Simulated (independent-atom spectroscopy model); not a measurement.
# X-ray reflectivity of ZrO₂ / La / Si

Calculated: specular X-ray reflectivity by Parratt recursion with Névot-Croce roughness and Henke factors; no beam divergence or background; θ is the grazing angle of incidence, not 2θ. Photon energy 8047.8 eV; layers from the top.

```
layer  density (g/cm³)  thickness (nm)  roughness of its top (nm)
 ZrO₂             5.53            4.22                       0.47
   La             5.92            41.9                       0.94
   Si             2.33       substrate                       0.35
```

```
θ (°)  log₁₀ R
 0.07    -0.01
 0.09    -0.02
 0.11    -0.02
 0.13    -0.03
 0.15    -0.03
 0.17    -0.04
 0.19    -0.05
 0.21    -0.06
 0.23    -0.07
 0.25    -0.09
 0.27    -0.12
 0.29    -0.17
 0.31    -0.27
 0.33    -0.45
 0.35    -0.63
 0.37    -0.84
 0.39    -0.95
 0.41    -1.10
 0.43    -1.32
 0.45    -1.34
 0.47    -1.41
 0.49    -1.65
 0.51    -1.78
 0.53    -1.71
 0.55    -1.81
 0.57    -2.10
 0.59    -2.17
 0.61    -2.05
 0.63    -2.13
 0.65    -2.45
 0.67    -2.57
 0.69    -2.38
 0.71    -2.40
 0.73    -2.70
 0.75    -2.96
 0.77    -2.71
 0.79    -2.63
 0.81    -2.84
 0.83    -3.25
 0.85    -3.08
```

The reflectivity stays below one half from 0.33° on. Away from its ends the grid shows 5 minima deeper than 0.02 in log₁₀ R, and log₁₀ R is -3.1 at 0.85°.
